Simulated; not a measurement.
## Calculated quadrupolar parameters for PbO₂

The cell is an entry of the Crystallography Open Database (COD), whose atoms a relaxation with PBE at fixed cell left in place.

Space group P4_2/mnm (No. 136); a = 4.9578, c = 3.3878 Å.

| site | Wyckoff | site symmetry | x | y | z |
| --- | --- | --- | --- | --- | --- |
| Pb | 2a | m.mm | 0.0000 | 0.0000 | 0.0000 |
| O | 4f | m.2m | 0.3067 | 0.3067 | 0.0000 |

One atom of each set is listed.

Level of theory: DFT, PBE, plane waves and PAW, scalar-relativistic, 420 eV cutoff, Γ-centred 5×5×7 k-points, Fermi–Dirac smearing 0.02 eV.

Conventions: |V_zz| ≥ |V_yy| ≥ |V_xx|, η = (V_xx − V_yy)/V_zz, C_Q = eQV_zz/h.

17O: I = 5/2, Q = -25.58 mb. Q values from Pyykkö, Mol. Phys. 116, 1328 (2018).

```csv
site,atoms,first shell,V_zz (10²¹ V/m²),η,C_Q (MHz)
Pb,2,6 O at 2.15–2.17 Å,13.38,0.49,–
O,4,3 Pb at 2.15–2.17 Å,-12.65,0.20,7.82
```

At O V_zz stands upright on the plane through its three neighbours (within 1°).

Pb has no stable isotope with a ground-state quadrupole moment in the table, so no C_Q is given.

At this cell the PBE pressure is 9 GPa, so with PBE the cell would grow if it were relaxed. Spin–orbit coupling is left out, which by the program's warning shifts gradients at and beside heavy atoms such as Pb by some per cent, and by up to a factor of two. With a gap of 0.13 eV under a smearing of 0.02 eV the band edges are partly filled, so small gradients can hang on the smearing and the k-mesh.

The relaxation (2 steps) took 8.7 s of wall time (8.6 s of CPU time) and 0.42 GiB at its peak, on 1 thread of Arm Neoverse V2 (aarch64; 28 cores open to the job, memory cap 3.0 GiB, no GPU), a shared host with a load of 1.0 a core.
